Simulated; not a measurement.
A starting guess for Ta₂C:

```
CELL_PARAMETERS angstrom
      4.20396     0.00000     0.00000
      0.00000     4.20396     0.00000
      0.00000     0.00000     6.41459
ATOMIC_POSITIONS crystal
  Ta 0.00000 0.00000 0.00000
  Ta 0.50000 0.50000 0.00000
  Ta 0.50000 0.00000 0.27000
  Ta 0.00000 0.50000 0.73000
  C  0.50000 0.00000 0.70000
  C  0.00000 0.50000 0.30000
```

Problem. What pressure and largest force component does plane-wave PAW PBEsol find here?

Solution. -19.3 GPa and 4.46 eV/Å.

Problem. Cell and atoms are relaxed under the start's symmetry. What changes?

Solution. The volume shrinks by 30.6 % and the energy changes by -1537 meV/atom; space group P4/nmm. Structure at the end of this first relaxation, on a coarse k-mesh:
```
CELL_PARAMETERS angstrom
      3.49071     0.00000     0.00000
      0.00000     3.49071     0.00000
      0.00000     0.00000     6.45969
ATOMIC_POSITIONS crystal
  Ta 0.00000 0.00000 0.00000
  Ta 0.50000 0.50000 0.00000
  Ta 0.50000 0.00000 0.36761
  Ta 0.00000 0.50000 0.63239
  C  0.50000 0.00000 0.72570
  C  0.00000 0.50000 0.27430
```

The cell is a constructed one: a structure type filled with these elements; neither database checked (COD, Materials Project) lists it. COD files the formula under space group No. 164. Its standing as an ambient phase is unchecked. The cell was relaxed with PBEsol under the symmetry of its start; whether a distortion lowers the energy is not shown. No spin polarisation was allowed. Scalar-relativistic: spin–orbit coupling is off unless named, which matters more the heavier the elements.

Potentials: the earlier of the program's two PAW sets. The files were generated under PBE; for other functionals the program regenerates the frozen cores, and for LDA and PBEsol the local potential too.
